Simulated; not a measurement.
A starting guess for ZnO:

```
CELL_PARAMETERS angstrom
      5.61000     0.00000     0.00000
      0.00000     5.61000     0.00000
      0.00000     0.00000     5.61000
ATOMIC_POSITIONS crystal
  Zn 0.25000 0.00000 0.50000
  Zn 0.75000 0.00000 0.50000
  Zn 0.50000 0.25000 0.00000
  Zn 0.50000 0.75000 0.00000
  Zn 0.00000 0.50000 0.25000
  Zn 0.00000 0.50000 0.75000
  O  0.75000 0.50000 0.00000
  O  0.25000 0.50000 0.00000
  O  0.00000 0.75000 0.50000
  O  0.00000 0.25000 0.50000
  O  0.50000 0.00000 0.75000
  O  0.50000 0.00000 0.25000
```

Question: What pressure does r²SCAN in a plane-wave PAW code find here?

Answer: -1.9 GPa.

Question: Cell and atoms are relaxed under the start's symmetry. What changes?

Answer: The volume shrinks by 1.6 % and the energy changes by -1 meV/atom; space group Pm-3n. Structure at the end of this first relaxation, on a coarse k-mesh:
```
CELL_PARAMETERS angstrom
      5.57967     0.00000     0.00000
      0.00000     5.57967     0.00000
      0.00000     0.00000     5.57967
ATOMIC_POSITIONS crystal
  Zn 0.25000 0.00000 0.50000
  Zn 0.75000 0.00000 0.50000
  Zn 0.50000 0.25000 0.00000
  Zn 0.50000 0.75000 0.00000
  Zn 0.00000 0.50000 0.25000
  Zn 0.00000 0.50000 0.75000
  O  0.75000 0.50000 0.00000
  O  0.25000 0.50000 0.00000
  O  0.00000 0.75000 0.50000
  O  0.00000 0.25000 0.50000
  O  0.50000 0.00000 0.75000
  O  0.50000 0.00000 0.25000
```

The start of the workflow was typed in or built on a structure type; neither database checked (COD, Materials Project) lists it. It is not the phase usual at ambient conditions (space group No. 186). Symmetry was held in the r²SCAN relaxation; its stability against distortions is not shown here.

Potentials: the earlier of the program's two PAW sets. The files were generated under PBE; for other functionals the program regenerates the frozen cores, and for LDA and PBEsol the local potential too.
